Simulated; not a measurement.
Data:

KNbO3 (space group Amm2)

```
CELL_PARAMETERS angstrom
      3.96170     0.00000     0.00000
      0.00000     2.84225     2.85152
      0.00000    -2.84225     2.85152
ATOMIC_POSITIONS crystal
  K  0.50000 0.51259 0.51259
  Nb 0.00000 0.00013 0.00013
  O  0.00000 0.53310 0.02878
  O  0.00000 0.02878 0.53310
  O  0.50000 0.03341 0.03341
```

The volume is varied about the relaxed value V₀ at fixed cell shape. The atoms relax within the cell's symmetry.

The numbers are results of PBEsol (plane waves to 420 eV, PAW, scalar-relativistic), not measurements. k mesh 8×8×8 (Γ-centred), Fermi-Dirac smearing 0.05 eV. Energies are smeared free energies. Stress and pressure are positive under compression. With the shape held, the modulus is that of even scaling; a crystal free to change shape is softer. KNbO3 is run without spin polarisation. KNbO3 was relaxed with its symmetry unable to fall. ΔE is measured from the relaxed starting cell.

The scan covers V/V₀ from 0.900 to 1.100 in 13 points.

What is ΔE at V/V₀ = 0.900?

75.5 meV/atom.

What pressure does the cell carry at V/V₀ = 0.900?

21.5 GPa.

What is ΔE at V/V₀ = 1.100?

43.2 meV/atom.

(A scan under strain: stresses follow from slopes of the energy per volume, elastic moduli from its curvatures.)
